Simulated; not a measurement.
An input:

Input:
```yaml
crystal:
  lattice:
    - [2.3009916357, -5.7360230011, 0.0]
    - [2.3009916357, 5.7360230011, 0.0]
    - [0.0, 0.0, 4.251614777]
  atoms:
    - { symbol: La, position: [0.8612364289, 0.1387635711, 0.25] }
    - { symbol: La, position: [0.1387635711, 0.8612364289, 0.75] }
    - { symbol: Ga, position: [0.5672819677, 0.4327180323, 0.25] }
    - { symbol: Ga, position: [0.4327180323, 0.5672819677, 0.75] }
kpoints:
  mp_grid: { grid: [10, 10, 10] }
hamiltonian:
  xc: r2scan
  pseudopotentials: { kind: paw }
scf:
  occupations: { method: gaussian, width: 0.1 }
relax:
  f_tol: 0.01
  max_steps: 60
  cell: { stress_tol: 0.008 }
output: { eigenvalues: true }
```

Task: How many symmetry operations and irreducible k-points will the run report?

Result: 8 operations, 186 of 1000 k-points.

Task: With a cutoff of 500 eV, how many plane waves at Γ?

Result: 2855.

It took roughly 6 core-minutes on shared server cores.

Space group Cmcm. The first step of the workflow began from a Materials Project structure, measured or hypothetical; the Crystallography Open Database copy checked does not list it. Whether it is the stable phase at ambient conditions was not checked. The cell was relaxed with r²SCAN under the symmetry of its start; its stability against distortions is not shown here. Scalar-relativistic: spin–orbit coupling is off unless named, which matters more the heavier the elements.

Potentials: the later of the program's two PAW sets.

The program is a plane-wave DFT code.
